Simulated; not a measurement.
Li (hcp (Mg type)), relaxed and computed with several functionals (plane waves, PAW).

```csv
functional,a (Å),c (Å),V (Å³/atom)
r²SCAN+D4,3.089,5.057,20.89
LDA,2.991,4.895,18.96
PBEsol,(withheld),(withheld),(withheld)
r²SCAN,3.093,5.064,20.98
```

Fill in the missing entries.


- PBEsol, a (Å): 3.053
- PBEsol, c (Å): 5.003
- PBEsol, V (Å³/atom): 20.19

Not the usual ambient phase: Li, hcp (Mg type). All cells were relaxed under the symmetry of their starts (and spin orders); stability against distortions was not tested throughout.

Potentials: the later of the program's two PAW sets.

The program is a plane-wave DFT code.
